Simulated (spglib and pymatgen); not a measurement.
## Li2O2: one structure

A powder of Li$_{2}$O$_{2}$ is hexagonal.

Simulated powder pattern, Cu Kα, λ = 1.54184 Å (kinematic, ideal powder, no thermal factors, no anomalous dispersion; the 18 strongest lines at most, above 1 %, up to 2θ = 90°):

| 2θ (°) | I/Imax (%) |
|---|---|
| 23.50 | 15 |
| 33.35 | 35 |
| 35.45 | 100 |
| 41.20 | 28 |
| 48.08 | 4.1 |
| 49.56 | 18 |
| 59.60 | 42 |
| 59.77 | 11 |
| 64.97 | 2.7 |
| 70.03 | 1.8 |
| 71.29 | 5.7 |
| 71.53 | 23 |
| 75.02 | 3.8 |
| 75.33 | 1.7 |
| 79.97 | 2.2 |
| 81.10 | 3.0 |
| 89.45 | 2.7 |

Question: Index the lines and give the lattice centring and cell parameters.

Answer: Centring P, a = b = 3.1026 Å, c = 7.5699 Å, α = β = 90.00°, γ = 120.00°. Lines: 23.50° (0002), 33.35° (1 0 -1 0), 35.45° (1 0 -1 1), 41.20° (1 0 -1 2), 48.08° (0004), 49.56° (1 0 -1 3), 59.60° (1 1 -2 0), 59.77° (1 0 -1 4), 64.97° (1 1 -2 2), 70.03° (2 0 -2 0), 71.29° (2 0 -2 1), 71.53° (1 0 -1 5), 75.02° (2 0 -2 2), 75.33° (0006), 79.97° (1 1 -2 4), 81.10° (2 0 -2 3), 89.45° (2 0 -2 4). The structure behind the pattern has space group P6₃/mmc (No. 194); the lines alone need not fix it.

Structure: Materials Project mp-841, relaxed with DFT. By spglib and pymatgen, symprec 0.01 Å.
